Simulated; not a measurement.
Problem. Free-standing sheets of MnBr2, 1T layer and VP4Si2, MA2Z4 (prismatic core, outer Z over the empty site)-type layer are relaxed with r²SCAN+D4 in a plane-wave PAW code. Aligned at the vacuum level, what band offsets and what type of junction result?

Solution. MnBr2: VBM -6.50, CBM -3.87 eV; VP4Si2: VBM -5.56, CBM -5.34 eV. Valence offset 0.93 eV (VP4Si2 higher), conduction offset 1.47 eV (VP4Si2 lower): type I (straddling).

Mismatch of the primitive lattice constants: 3.849 against 3.471 Å, 10.9 %.

Natural alignment of Kohn–Sham levels: no interface dipole, strain or quasiparticle shift.

Spin orders computed, not proven ground states: MnBr2, 1T layer ferromagnetic; VP4Si2, MA2Z4 (prismatic core, outer Z over the empty site)-type layer ferromagnetic. All cells were relaxed under the symmetry of their starts (and spin orders); stability against distortions was not tested throughout. Spin–orbit coupling is left out wherever it is not named. Constructed layers (a layer type filled with these elements): VP4Si2, MA2Z4 (prismatic core, outer Z over the empty site)-type layer.

Potentials: the later of the program's two PAW sets.

Edges and masses are those of Kohn–Sham bands, whose gap is no quasiparticle gap.
